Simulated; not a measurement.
TiRh:
Space group P4/mmm (No. 123); a = b = 2.966 Å, c = 3.407 Å, α = β = γ = 90.00°

```json
[
 {"atom": "Rh", "site": "1a", "symmetry": "4/mmm", "x": "0.0000", "y": "0.0000", "z": "0.0000"},
 {"atom": "Ti", "site": "1d", "symmetry": "4/mmm", "x": "0.5000", "y": "0.5000", "z": "0.5000"}
]
```

Relaxed at zero pressure with the unnamed program at the PBE level (PAW).

**Question.** The volume is raised by 6 % and shape and atoms relax at that volume. What pressure results, and how do the axes share the change?

**Answer.** -9.7 GPa; a 2.0 %, b 2.0 %, c 1.8 %; the energy rises by 29 meV/atom.

**Question.** Give the new structure.

**Answer.** 
Space group P4/mmm (No. 123); a = b = 3.026 Å, c = 3.470 Å, α = β = γ = 90.00°

| atom | site | symmetry | x | y | z |
|---|---|---|---|---|---|
| Rh | 1a | 4/mmm | 0.0000 | 0.0000 | 0.0000 |
| Ti | 1d | 4/mmm | 0.5000 | 0.5000 | 0.5000 |

The phase is kept; no other phase was compared at this pressure.

The workflow started from an entry of the Crystallography Open Database (COD). Its standing as an ambient phase is unchecked. The PBE relaxation kept the symmetry of its start; its stability against distortions is not shown here. The run is not spin-polarised. Axis ratios of metals converge slowly with the k-mesh, so a and c are less sure than the volume.

Potentials: the later of the program's two PAW sets.
